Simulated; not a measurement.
BeTe (zinc blende, F-43m) at seven volumes, LDA (plane waves, PAW), scaled uniformly. One row is withheld.

```json
[
 {"V (Å³/atom)": "19.493", "P (GPa)": "7.26"},
 {"V (Å³/atom)": "20.135", "P (GPa)": "4.47"},
 {"V (Å³/atom)": "20.778", "P (GPa)": "2.07"},
 {"V (Å³/atom)": "21.421", "P (GPa)": "0.01"},
 {"V (Å³/atom)": "22.063", "P (GPa)": "-1.77"},
 {"V (Å³/atom)": "22.706", "P (GPa)": "-3.30"},
 {"V (Å³/atom)": "23.348", "P (GPa)": "?"}
]
```

Fit the shown pressures and predict the withheld one.

Third-order Birch–Murnaghan: P = (3/2)B₀(x^(7/2) − x^(5/2))[1 + (3/4)(B′ − 4)(x − 1)] with x = (V₀/V)^(2/3). Least squares on the six rows gives V₀ = 21.423 Å³/atom, B₀ = 63.71 GPa, B′ = 3.98. At V = 23.348, x = 0.9443 and P = -4.62 GPa. The run itself gave -4.62 GPa.

The cell was relaxed with LDA under the symmetry of its start. Spin–orbit coupling is left out wherever it is not named.

Potentials: the earlier of the program's two PAW sets. The files were generated under PBE; for other functionals the program regenerates the frozen cores, and for LDA and PBEsol the local potential too.
